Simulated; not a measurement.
Bi$_{2}$Te$_{3}$:
```
Bi2Te3
1.0
    2.19348     1.26641    10.09364
   -2.19348     1.26641    10.09364
    0.00000    -2.53281    10.09364
Bi Te
2 3
Direct
  0.59984   0.59984   0.59984
  0.40016   0.40016   0.40016
  0.79071   0.79071   0.79071
  0.20929   0.20929   0.20929
  0.00000   0.00000   0.00000
```

Relaxed with PBE+D3(BJ). Special points in fractions of this cell's reciprocal vectors: Γ (0.000, 0.000, 0.000); T (0.500, 0.500, 0.500); H2 (0.823, 0.177, 0.500); H0 (0.500, -0.177, 0.177); L (0.500, 0.000, 0.000); S0 (0.339, -0.339, 0.000); S2 (0.661, 0.000, 0.339); F (0.500, 0.000, 0.500).

List the band energies nearest the Fermi level at these points for plane-wave PAW PBE+D3(BJ) with spin–orbit coupling.

In eV from the Fermi level; about four levels below and three above (degenerate sets whole), none deeper than 8.9 eV; points with the same levels are listed once.

| k | below | above |
|---|---|---|
| Γ | -0.57 -0.57 -0.56 -0.56 | 0.17 0.17 0.87 0.87 |
| T | -0.86 -0.86 -0.28 -0.28 | 0.14 0.14 0.49 0.49 |
| H2 | -0.94 -0.94 -0.71 -0.71 | 0.80 0.80 1.75 1.75 |
| L | -0.95 -0.95 -0.31 -0.31 | 0.27 0.27 1.42 1.42 |
| S0 | -1.34 -1.34 -0.60 -0.60 | 0.80 0.80 2.02 2.02 |
| F | -1.46 -1.46 -0.76 -0.76 | 0.78 0.78 1.52 1.52 |

Space group R-3m. The PBE+D3(BJ) relaxation kept the symmetry of its start.

Potentials: the later of the program's two PAW sets.
